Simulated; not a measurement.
**Question.** LaS (rock salt, Fm-3m) is relaxed with plane-wave PAW PBE. What lattice parameters of the conventional cell result?

**Answer.** a = 5.882 Å.

**Question.** Is it a metal or does it have a gap at this level?

**Answer.** No gap at this level.

The workflow started from a Materials Project entry (that database holds measured and hypothetical structures alike); the Crystallography Open Database files this formula in space group No. 225, but the cells were not matched. Its standing as an ambient phase is unchecked. The PBE relaxation kept the symmetry of its start; its stability against distortions is not shown here. With an odd number of electrons in the cell and no spin polarisation, the count alone makes it a metal. Scalar-relativistic: spin–orbit coupling is off unless named, which matters more the heavier the elements.

Potentials: the later of the program's two PAW sets.
